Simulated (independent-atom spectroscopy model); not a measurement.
Electron backscattering and penetration of CsO

Material: CsO, density 4.735 g/cm³ (from a cell in the Crystallography Open Database). Simulated by single-scattering Monte Carlo in a thick homogeneous target (6000 tracks per energy, so values carry statistical noise): Dirac partial-wave elastic cross sections of free atoms and continuous slowing down by the Joy-Luo formula, without straggling or secondary electrons. Tracks are followed down to 3 % of the beam energy or 100 eV, whichever is larger.

Beam tilt 60° from the normal.

```csv
beam (keV),backscatter coefficient,mean exit energy / beam energy,depth holding 99 % of tracks (nm),median deposition depth (nm),radius holding 90 % of exits (nm)
3,0.52,0.75,98,23,58
25,0.57,0.82,2600,710,1400
30,0.58,0.81,3600,940,2000
```

Run: 1.5 s of CPU time on 1 thread of Intel(R) Xeon(R) Processor @ 2.60GHz (shared host), peak memory 0.87 GiB.
